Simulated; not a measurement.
Consider the following.

BeS:
```cif
data_Be4S4
_chemical_formula_sum 'S4 Be4'
_space_group_name_H-M_alt 'Fm-3m'
_space_group_IT_number 225
_space_group_name_Hall '-F 4 2 3'
_cell_length_a 4.58990
_cell_length_b 4.58990
_cell_length_c 4.58990
_cell_angle_alpha 90.000
_cell_angle_beta 90.000
_cell_angle_gamma 90.000
loop_
_atom_site_label
_atom_site_type_symbol
_atom_site_symmetry_multiplicity
_atom_site_Wyckoff_symbol
_atom_site_fract_x
_atom_site_fract_y
_atom_site_fract_z
_atom_site_occupancy
S1 S 4 a 0.00000 0.00000 0.00000 1
Be1 Be 4 b 0.50000 0.50000 0.50000 1
```
(The calculation used a cell of 2 atoms; values per cell refer to that cell.)

This is the PBEsol-relaxed structure.

Question: All from DFT-PBEsol with PAW potentials, unless another level is named. Estimate the Born charges (a third of the trace).

Answer: S -2.84, Be +2.84 e.

Question: Give the electronic dielectric constant ε∞ (DFPT).

Answer: 9.20.

A made-up cell: these elements were put on the sites of a structure type; neither database checked (COD, Materials Project) lists it. COD files the formula under space group No. 216, so this cell is another polymorph or a model. Whether it is the stable phase at ambient conditions was not checked. The cell was relaxed with PBEsol under the symmetry of its start. At this level the phase is dynamically unstable (imaginary phonons).

Potentials: the later of the program's two PAW sets.
